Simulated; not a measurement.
The cell whose phonons are given is a generated cell of SiW: the first start was made by placing the elements on the sites of a structure type, and the end was not matched to a known phase here, so it may be hypothetical.

Phonons of a relaxed structure of SiW by density-functional perturbation theory (low response-accuracy setting, no LO–TO term) at Γ and zone-boundary points with q components 0 or ½ of the primitive reciprocal vectors. Level of theory: r2SCAN (plane waves to 500 eV, PAW, scalar-relativistic). Γ-centred k-mesh 14×14×6, Fermi–Dirac smearing 0.05 eV. The values are rounded to 5 cm⁻¹; in metals and narrow-gap cells they move by 10 % and more with mesh and smearing.

```
SiW
1.0
    3.12781     0.00000     0.00000
   -1.56391     2.70877     0.00000
    0.00000     0.00000     6.98141
W Si
2 2
Direct
  0.00000   0.00000   0.00000
  0.00000   0.00000   0.50000
  0.33333   0.66667   0.25000
  0.66667   0.33333   0.75000
```

Space group P6₃/mmc (No. 194), NiAs type.

```
q                                 wavenumbers (cm⁻¹; i marks imaginary)
-----------  ----------------------------------------------------------
Γ                   0 (×3), 145 (×2), 175, 310 (×2), 315 (×2), 425, 475
M (½, 0, 0)   85, 105, 155, 170, 175, 185, 310, 320, 360, 405, 420, 440
A (0, 0, ½)                      100 (×4), 125 (×2), 315 (×4), 450 (×2)
L (½, 0, ½)  135 (×2), 140 (×2), 175 (×2), 320 (×2), 380 (×2), 435 (×2)
```

Task: What do these wavenumbers say about the structure?

Result: No instability shows at these points (nothing beyond 15i cm⁻¹, the threshold used here). Other wavevectors were not sampled, so this does not prove stability.

No spin polarisation in the result.
